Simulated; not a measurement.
Input file for the program:

Input:
```yaml
crystal:
  lattice:
    - [3.2047574585, 0.0, 0.0]
    - [-1.6023787293, 2.775401372, 0.0]
    - [0.0, 0.0, 37.0]
  periodic: [true, true, false]
  atoms:
    - { symbol: F, position: [0.3333333333, 0.6666666667, 0.4302159882] }
    - { symbol: Hf, position: [0.6666666667, 0.3333333333, 0.4674204891] }
    - { symbol: N, position: [0.0, 0.0, 0.5] }
    - { symbol: Hf, position: [0.3333333333, 0.6666666667, 0.5325795109] }
    - { symbol: F, position: [0.6666666667, 0.3333333333, 0.5697840118] }
kpoints:
  mp_grid: { grid: [24, 24, 1] }
basis: { xc_grid: 2 }
hamiltonian:
  xc: pbe
  pseudopotentials: { kind: paw }
scf:
  occupations: { method: gaussian, width: 0.05 }
relax:
  f_tol: 0.002
  max_steps: 80
  cell: { stress_2d_tol: 0.01 }
output:
  eigenvalues: true
```

Output (shortened):

```
Relaxation: its limit of steps is 80 (relax.max_steps)
Pseudopotentials: kind: paw
Pseudopotential: F, paw, valence charge 7
Pseudopotential: Hf, paw, valence charge 26
Pseudopotential: N, paw, valence charge 5
Functional definition: PBE
Crystal: 5 atoms, lattice volume = 329.096 Å³
Basis set: ecut = 420 eV, 6531 PW (Γ), exchange–correlation on 48×48×500 points (8 copies of the dense FFT grid, shifted against one another)
Bands: 43, of which v1, the nominal top of the filled ones, is band 36 counted from 1 (35 counted from 0)
Symmetry: 12 space group operations
Space group: P-3m1 (ITA 164), of the structure as read, at distance tolerance 6.9e-5 Å
k-points: 61 of 576
Initial wavefunctions: pseudopotential atomic-orbital guess
Eigensolver: davidson
Functional: x = pbe(κ = 0.804, μ = 0.2195149727645171), c = pbe(β = 0.06672455060314922)
all-band conjugate gradients solve this SCF's bands
SCF 1 converged in 9 iterations: F = -33449.223715 eV  dr2 = 2.95e-10
relax step   1: F+E_penalty+E_count = -33449.22371520 eV  Δ(F+E_penalty+E_count) = +0.000e0 eV  max|allowed force component| = 1.173e-1 eV/Å  Δτ_max = 0.0000 Å  P = +0.174 N/m  Ω = 329.096 Å³  fix = [c, alpha, beta]  reactions: c +0.000 N/m  (9 SCF iters, dr2 …
density extrapolation: transplant  |δρ|_rms = 2.102e-2 e/Å³  SAD shift = 4.505e-2 e/Å³
Crystal: 5 atoms, lattice volume = 331.020 Å³
Basis set: ecut = 420 eV, 6579 PW (Γ), exchange–correlation on 48×48×500 points (8 copies of the dense FFT grid, shifted against one another)
Initial density: handed on by an earlier stage of this run
Initial wavefunctions: those handed on with the density
the search or the solves at the SCF's close seem to have found levels that the self-consistency loop had missed (the run counts 1) …
SCF 2 converged in 6 iterations: F = -33449.224705 eV  dr2 = 1.42e-7
relax step   2: F+E_penalty+E_count = -33449.22470502 eV  Δ(F+E_penalty+E_count) = -9.898e-4 eV  max|allowed force component| = 2.463e-2 eV/Å  Δτ_max = 0.0189 Å  P = +0.380 N/m  Ω = 331.020 Å³  energy of the carried Pulay correction = -1.378e-3 eV  fix = [c, …
density extrapolation: transplant  |δρ|_rms = 2.104e-2 e/Å³  SAD shift = 7.021e-2 e/Å³
Crystal: 5 atoms, lattice volume = 335.581 Å³
Basis set: ecut = 420 eV, 6687 PW (Γ), exchange–correlation on 48×48×500 points (8 copies of the dense FFT grid, shifted against one another)
SCF 3 converged in 7 iterations: F = -33449.233029 eV  dr2 = 1.51e-8
relax step   3: F+E_penalty+E_count = -33449.23302894 eV  Δ(F+E_penalty+E_count) = -8.324e-3 eV  max|allowed force component| = 2.505e-1 eV/Å  Δτ_max = 0.0398 Å  P = +0.823 N/m  Ω = 335.581 Å³  energy of the carried Pulay correction = -4.613e-3 eV  fix = [c, …
density extrapolation: transplant  |δρ|_rms = 2.105e-2 e/Å³  SAD shift = 3.317e-1 e/Å³
Crystal: 5 atoms, lattice volume = 355.783 Å³
Basis set: ecut = 420 eV, 7071 PW (Γ), exchange–correlation on 48×48×500 points (8 copies of the dense FFT grid, shifted against one another)
SCF 4 converged in 9 iterations: F = -33449.058542 eV  dr2 = 1.34e-9
relax step   4: F+E_penalty+E_count = -33449.05854213 eV  Δ(F+E_penalty+E_count) = +1.745e-1 eV  max|allowed force component| = 1.384e0 eV/Å  Δτ_max = 0.1791 Å  P = -1.081 N/m  Ω = 355.783 Å³  energy of the carried Pulay correction = -1.843e-2 eV  fix = [c, …
density extrapolation: transplant  |δρ|_rms = 2.107e-2 e/Å³  SAD shift = 2.837e-1 e/Å³
Crystal: 5 atoms, lattice volume = 339.286 Å³
Basis set: ecut = 420 eV, 6759 PW (Γ), exchange–correlation on 48×48×500 points (8 copies of the dense FFT grid, shifted against one another)
the search or the solves at the SCF's close seem to have found levels that the self-consistency loop had missed (the run counts 8) …
SCF 5 converged in 12 iterations: F = -33449.239591 eV  dr2 = 4.89e-13
relax step   5: F+E_penalty+E_count = -33449.23959101 eV  Δ(F+E_penalty+E_count) = -6.562e-3 eV  max|allowed force component| = 7.905e-2 eV/Å  Δτ_max = 0.0228 Å  P = +0.211 N/m  Ω = 339.286 Å³  energy of the carried Pulay correction = -7.209e-3 eV  fix = [c, …
density extrapolation: transplant  |δρ|_rms = 2.103e-2 e/Å³  SAD shift = 2.339e-2 e/Å³
Crystal: 5 atoms, lattice volume = 340.729 Å³
Basis set: ecut = 420 eV, 6771 PW (Γ), exchange–correlation on 48×48×500 points (8 copies of the dense FFT grid, shifted against one another)
SCF 6 converged in 7 iterations: F = -33449.239562 eV  dr2 = 1.47e-9
relax step   6: F+E_penalty+E_count = -33449.23956193 eV  Δ(F+E_penalty+E_count) = +2.908e-5 eV  max|allowed force component| = 2.172e-2 eV/Å  Δτ_max = 0.0138 Å  P = +0.095 N/m  Ω = 340.729 Å³  energy of the carried Pulay correction = -8.213e-3 eV  fix = [c, …
density extrapolation: transplant  |δρ|_rms = 2.102e-2 e/Å³  SAD shift = 1.996e-3 e/Å³
Crystal: 5 atoms, lattice volume = 340.834 Å³
SCF 7 converged in 5 iterations: F = -33449.239543 eV  dr2 = 8.71e-9
relax step   7: F+E_penalty+E_count = -33449.23954301 eV  Δ(F+E_penalty+E_count) = +1.892e-5 eV  max|allowed force component| = 2.969e-4 eV/Å  Δτ_max = 0.0020 Å  P = +0.003 N/m  Ω = 340.834 Å³  energy of the carried Pulay correction = -8.285e-3 eV  fix = [c, …
Crystal: 5 atoms, lattice volume = 340.834 Å³
Initial wavefunctions: pseudopotential atomic-orbital guess (no wavefunctions were taken with the density)
SCF 8 converged in 9 iterations: F = -33449.250293 eV  dr2 = 1.79e-13
relax step   8: F+E_penalty+E_count = -33449.25029290 eV  Δ(F+E_penalty+E_count) = -1.075e-2 eV  max|allowed force component| = 9.149e-4 eV/Å  Δτ_max = 0.0000 Å  P = +0.249 N/m  Ω = 340.834 Å³  fix = [c, alpha, beta]  reactions: c +0.000 N/m  stress off …
density extrapolation: transplant  |δρ|_rms = 2.101e-2 e/Å³  SAD shift = 6.322e-3 e/Å³
Crystal: 5 atoms, lattice volume = 341.604 Å³
Basis set: ecut = 420 eV, 6807 PW (Γ), exchange–correlation on 48×48×500 points (8 copies of the dense FFT grid, shifted against one another)
SCF 9 converged in 5 iterations: F = -33449.249941 eV  dr2 = 2.24e-8
relax step   9: F+E_penalty+E_count = -33449.24994131 eV  Δ(F+E_penalty+E_count) = +3.516e-4 eV  max|allowed force component| = 1.201e-2 eV/Å  Δτ_max = 0.0033 Å  P = +0.049 N/m  Ω = 341.604 Å³  energy of the carried Pulay correction = -5.303e-4 eV  fix = [c, …
density extrapolation: transplant  |δρ|_rms = 2.099e-2 e/Å³  SAD shift = 8.926e-4 e/Å³
Crystal: 5 atoms, lattice volume = 341.711 Å³
SCF 10 converged in 4 iterations: F = -33449.249876 eV  dr2 = 2.22e-9
relax step  10: F+E_penalty+E_count = -33449.24987607 eV  Δ(F+E_penalty+E_count) = +6.524e-5 eV  max|allowed force component| = 7.386e-4 eV/Å  Δτ_max = 0.0003 Å  P = -0.002 N/m  Ω = 341.711 Å³  energy of the carried Pulay correction = -6.035e-4 eV  fix = [c, …
Crystal: 5 atoms, lattice volume = 341.711 Å³
SCF 11 converged in 7 iterations: F = -33449.250431 eV  dr2 = 2.28e-13
relax step  11: F+E_penalty+E_count = -33449.25043098 eV  Δ(F+E_penalty+E_count) = -5.549e-4 eV  max|allowed force component| = 8.068e-4 eV/Å  Δτ_max = 0.0000 Å  P = +0.012 N/m  Ω = 341.711 Å³  fix = [c, alpha, beta]  reactions: c +0.000 N/m  stress off …
density extrapolation: transplant  |δρ|_rms = 2.098e-2 e/Å³  SAD shift = 3.841e-4 e/Å³
Crystal: 5 atoms, lattice volume = 341.755 Å³
SCF 12 converged in 5 iterations: F = -33449.250401 eV  dr2 = 6.31e-11
relax step  12: F+E_penalty+E_count = -33449.25040107 eV  Δ(F+E_penalty+E_count) = +2.991e-5 eV  max|allowed force component| = 1.948e-5 eV/Å  Δτ_max = 0.0002 Å  P = +0.001 N/m  Ω = 341.755 Å³  energy of the carried Pulay correction = -3.048e-5 eV  fix = [c, …
Crystal: 5 atoms, lattice volume = 341.755 Å³
SCF 13 converged in 8 iterations: F = -33449.250437 eV  dr2 = 1.28e-13
relax step  13: F+E_penalty+E_count = -33449.25043681 eV  Δ(F+E_penalty+E_count) = -3.573e-5 eV  max|allowed force component| = 2.017e-5 eV/Å  Δτ_max = 0.0000 Å  P = +0.001 N/m  Ω = 341.755 Å³  fix = [c, alpha, beta]  reactions: c +0.000 N/m  stress off …
SCF converged after 8 iterations
Free energy (F): -33449.250437 eV
Harris-Foulkes:  -33449.250437 eV  (|F-HF|=2.18e-11)
Internal energy: -33449.248519 eV  (E = F + TS)
E sigma→0 (E₀):  -33449.249478 eV
Entropy (-TS):   -0.001918 eV (-0.384 meV/atom)
Fermi energy:    -3.232223 eV
--- Per-component energies (eV) ---
  E_band       = -1509.808802
  E_kinetic    = 1395.494501
  E_local      = -380771.852174  (includes V_loc(G=0)·N_el)
  E_nonlocal   = -2296.808108
  E_hartree    = 189138.986624
  E_xc         = -820.767594
  E_vxc        = -815.263175  (∫ρ·V_xc dr)
  E_paw        = -14381.193994  (= ΣΔE_a)
  E_vpaw       = 2700.642760  (= ΣTr[D̂ρ^β])
  E_aug_tail   = 0.004200  (compensation charges beyond the density's cutoff)
  E_ewald      = 174286.888026
  E_smearing   = -0.001918  (= −TS)
  E_closure    =  0.000000  (closes the sum)
  Σ components = -33449.250437   (vs F -33449.250437, Δ=0.00e0)
--- Forces (eV/Å), atoms counted from 1 ---
  atom   1  F      0.00000000     0.00000000    -0.00002017
  atom   2  Hf     0.00000000     0.00000000     0.00001306
  atom   3  N      0.00000000     0.00000000     0.00000000
  atom   4  Hf     0.00000000     0.00000000    -0.00001306
  atom   5  F      0.00000000     0.00000000     0.00002017
  max |Σ_I F_I| component: 4.63e-18 eV/Å
--- 2D stress c σ (N/m, compression-positive) ---
        0.001425       0.000000       0.000000
        0.000000       0.001425       0.000000
        0.000000       0.000000       0.000000
  P = ½ c Tr σ = 0.0014 N/m
  The stress holds the Pulay correction. Without it, at fixed plane waves: P = -0.4063 N/m
  The stress includes an estimate of the error left by incomplete SCF convergence (largest component  0.0000 N/m; it does not cover the PAW one-centre terms).
--- Band table (eV; the first three rows and the last of 61) ---
  k-point 0: bands = ["-66.4392", "-66.3626", "-35.7665", "-35.0273", "-34.9832", "-34.9832", "-34.8631", "-34.8631", "-29.5213", "-29.4534", "-20.2470", "-16.3906", "-16.3906", "-16.3793", "-16.3307", "-16.3307", "-16.3211", "-16.3034", "-16.3034", …
  k-point 1: bands = ["-66.4384", "-66.3623", "-35.7619", "-35.0555", "-34.9874", "-34.9665", "-34.8744", "-34.8634", "-29.5170", "-29.4519", "-20.2378", "-16.3900", "-16.3897", "-16.3784", "-16.3308", "-16.3304", "-16.3203", "-16.3036", "-16.3035", …
  k-point 2: bands = ["-66.4360", "-66.3617", "-35.7485", "-35.1093", "-34.9993", "-34.9485", "-34.9050", "-34.8647", "-29.5048", "-29.4477", "-20.2107", "-16.3881", "-16.3870", "-16.3757", "-16.3313", "-16.3295", "-16.3180", "-16.3041", "-16.3038", …
  k-point 60: bands = ["-66.3660", "-66.3660", "-35.5582", "-35.5582", "-35.5532", "-35.1596", "-35.0209", "-35.0209", "-29.3590", "-29.3590", "-19.6773", "-16.3450", "-16.3450", "-16.3369", "-16.3162", "-16.3135", "-16.3135", "-16.3008", "-16.3008", …
  ° read free of the cell's end (the report's vacuum.weakly_bound_levels)
  band table: 43 of 43 bands, residual norms ≤ 1.0e-3 eV
--- Relaxed structure (10 steps of the walk, 9 accepted, 3 SCFs on fresh bases) ---
  F+E_penalty+E_count = -33449.25043681 eV   max|allowed force component| = 2.017e-5 eV/Å   (the final SCF, on the basis selected at the relaxed cell)
to start a new deck from the relaxed geometry:
  cell:  # Å, volume = 341.7548 Å³
    - [3.2658118524463533, 2.941750549841507e-11, 7.3576294858288325e-127]
    - [-1.632905926248653, 2.82827602818415, 3.6592414306683767e-128]
    - [8.494630077339298e-126, 5.3922052605606877e-126, 37.0]
  atoms:
    - { symbol: F, position: [0.3333333333333333, 0.6666666666666666, 0.43283294466618005] }
    - { symbol: Hf, position: [0.6666666666666666, 0.3333333333333333, 0.469078446657743] }
    - { symbol: N, position: [0.0, 0.0, 0.5] }
    - { symbol: Hf, position: [0.3333333333333333, 0.6666666666666666, 0.5309215533422571] }
    - { symbol: F, position: [0.6666666666666666, 0.3333333333333333, 0.5671670553338202] }
```

Cost: about 11 core-minutes (a rough figure) on shared cores.

The layer was typed in or built on a layer type; whether it exists free-standing was not checked. Symmetry was held in the PBE relaxation; whether a distortion lowers the energy is not shown. The run is not spin-polarised. Scalar-relativistic: spin–orbit coupling is off unless named, which matters more the heavier the elements.

Potentials: the later of the program's two PAW sets.

The program is a plane-wave DFT code.
